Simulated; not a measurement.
ZnCdSe2:
```
CELL_PARAMETERS angstrom
      4.12113     0.00000     0.00000
      0.00000     4.12113     0.00000
      0.00000     0.00000     5.91038
ATOMIC_POSITIONS crystal
  Zn 0.50000 0.50000 0.50000
  Cd 0.00000 0.00000 0.00000
  Se 0.00000 0.50000 0.72673
  Se 0.50000 0.00000 0.27327
```

Cartesian axes are those of the cell as given.

Q: Give the high-frequency dielectric tensor and the Born effective charge tensors of the independent atoms from DFPT, PBEsol (plane waves, PAW).

A: 
ε∞:
```
7.85  0.00  0.00
0.00  7.85  0.00
0.00  0.00  7.80
```
Z* of atom 1 (Zn), rows: field, columns: displacement, in e:
```
2.19  0.00  0.00
0.00  2.19  0.00
0.00  0.00  1.86
```
Z* of atom 2 (Cd), rows: field, columns: displacement, in e:
```
2.11  0.00  0.00
0.00  2.11  0.00
0.00  0.00  2.38
```
Z* of atom 3 (Se), rows: field, columns: displacement, in e:
```
-2.29   0.00   0.00
 0.00  -2.01   0.00
 0.00   0.00  -2.12
```

Space group P-4m2. The workflow started from a Materials Project entry (that database holds measured and hypothetical structures alike); the Crystallography Open Database copy checked does not list it. Whether it is the stable phase at ambient conditions was not checked. The cell was relaxed with PBEsol under the symmetry of its start; of distortions, only those at the zone centre were tested. Scalar-relativistic: spin–orbit coupling is off unless named, which matters more the heavier the elements.

Potentials: the later of the program's two PAW sets.
